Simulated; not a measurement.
A starting guess for Sn:

```yaml
crystal:
  lattice:
    - [-2.91590, 2.91590, 1.59095]
    - [2.91590, -2.91590, 1.59095]
    - [2.91590, 2.91590, -1.59095]
  atoms:
    - { symbol: Sn, position: [0.75000, 0.25000, 0.50000] }
    - { symbol: Sn, position: [0.00000, 0.00000, 0.00000] }
```

Problem. What pressure does PBE+D3(BJ) (plane waves, PAW) find here?

Solution. 0.3 GPa.

Problem. Cell and atoms are relaxed under the start's symmetry. What changes?

Solution. The volume grows by 0.5 % and the energy changes by 0 meV/atom; space group I4_1/amd. Structure at the end of this first relaxation, on a 12×12×12 k-mesh:
```yaml
crystal:
  lattice:
    - [-2.92526, 2.92526, 1.58884]
    - [2.92526, -2.92526, 1.58884]
    - [2.92526, 2.92526, -1.58884]
  atoms:
    - { symbol: Sn, position: [0.75000, 0.25000, 0.50000] }
    - { symbol: Sn, position: [0.00000, 0.00000, 0.00000] }
```

The PBE+D3(BJ) relaxation kept the symmetry of its start. The pairwise dispersion correction was not fitted to metals. Spin–orbit coupling is left out wherever it is not named.

Potentials: the later of the program's two PAW sets.
